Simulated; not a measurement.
A starting guess for SrTiO3:

```yaml
crystal:
  lattice:
    - [3.86579, 0.00000, 0.00000]
    - [0.00000, 3.86579, 0.00000]
    - [0.00000, 0.00000, 3.86579]
  atoms:
    - { symbol: Sr, position: [0.00000, 0.00000, 0.00000] }
    - { symbol: Ti, position: [0.50000, 0.50000, 0.50000] }
    - { symbol: O, position: [0.00000, 0.50000, 0.50000] }
    - { symbol: O, position: [0.50000, 0.50000, 0.00000] }
    - { symbol: O, position: [0.50000, 0.00000, 0.50000] }
```

### Question
What pressure does PBE (plane waves, PAW) find here?

### Answer
10.4 GPa.

### Question
Cell and atoms are relaxed under the start's symmetry. What changes?

### Answer
The volume grows by 5.6 % and the energy changes by -20 meV/atom; space group Pm-3m. Structure at the end of this first relaxation, on a coarse k-mesh:
```yaml
crystal:
  lattice:
    - [3.93630, 0.00000, 0.00000]
    - [0.00000, 3.93630, 0.00000]
    - [0.00000, 0.00000, 3.93630]
  atoms:
    - { symbol: Sr, position: [0.00000, 0.00000, 0.00000] }
    - { symbol: Ti, position: [0.50000, 0.50000, 0.50000] }
    - { symbol: O, position: [0.00000, 0.50000, 0.50000] }
    - { symbol: O, position: [0.50000, 0.50000, 0.00000] }
    - { symbol: O, position: [0.50000, 0.00000, 0.50000] }
```

Symmetry was held in the PBE relaxation. No spin polarisation was allowed.

Potentials: the later of the program's two PAW sets.
